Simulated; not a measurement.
**Substitution series in the rock salt structure**

All rows share the structure (rock salt) and keep N fixed, while the element on the remaining site is varied. Ratios to the reference show that bond length alone does not set the bulk modulus here: HfN has the longest bond but a clearly higher bulk modulus than GaN, whose bond is shorter.

The reference row is TiN.

Data:

Levels of theory: bond length, volume per atom: r²SCAN, relaxed cell; bulk modulus, shear modulus: r²SCAN, elastic tensor, Hill average; gap: r²SCAN.

The figures follow from the printed values by these rules: ln(d/d_ref), a natural logarithm; ln(K/K_ref), a natural logarithm; relative value = row/reference.

| crystal | shortest bond (Å) | V (Å³/atom) | K (GPa) | G (GPa) | gap (eV) | ln(d/d_ref) | ln(K/K_ref) | K (relative) |
|---|---|---|---|---|---|---|---|---|
| GaN (rock salt) | 2.108 | 9.37 | 244 | 163 | 1.16 | −0.004 | −0.193 | 0.82 |
| HfN (rock salt) | 2.263 | 11.59 | 282 | 166 | 0.00 | 0.067 | −0.048 | 0.95 |
| TiN (rock salt), reference | 2.116 | 9.48 | 296 | 202 | 0.00 | 0.000 | 0.000 | 1.00 |
| AlN (rock salt) | 2.019 | 8.23 | 276 | 240 | 5.52 | −0.047 | −0.070 | 0.93 |

Model phases, started by placing the elements on a structure type or from a typed cell, with no claim that they are known: GaN (rock salt); AlN (rock salt). Runs started from generated or typed cells of the structure named: HfN; TiN. Over 15 meV/atom above the lowest phase of their formula at hand: GaN (rock salt) (475 meV/atom, r²SCAN), AlN (rock salt) (169 meV/atom, r²SCAN). Known as high-pressure phases, here at zero pressure: GaN (rock salt), AlN (rock salt). No gap (0.00) means a metal, as TiN and HfN are. Spin–orbit coupling is left out unless named; it moves the gap of GaN (rock salt) by under 0.05 eV.

Worked example:

Worked for GaN (rock salt):

- ln(d/d_ref): ln(2.108/2.116) = −0.004
- ln(K/K_ref): ln(244/296) = −0.193
- relative bulk modulus: 244/296 = 0.82

Result:

In order of relative bulk modulus, highest first: TiN (1.00 ± 0.050) ≈ HfN (0.95 ± 0.048) ≈ AlN (rock salt) (0.93 ± 0.047), GaN (rock salt) (0.82 ± 0.041). The ± follows from allowances picked for this note (bulk modulus 5 %), carried to first order and added in quadrature, each row's own inputs moving alone; ≈ joins neighbours closer than their two ± added in quadrature.

Caveats:

Members need not be the stable phase of their formula. Rows are a sample of the computed members of this series, without regard to agreement with measurement. Limits of the draw: no layered crystals, gaps over 0.2 eV where gaps are compared; for moduli and speeds, an anisotropy index under 2.5, no layered crystals. As a rule kept out of such tables: 4f compounds, open-shell compounds run without a Hubbard term, cells found unstable in the tests at hand, cells close to a higher symmetry, and runs set to a pressure or over 12 % in volume from the crystal's fullest run.
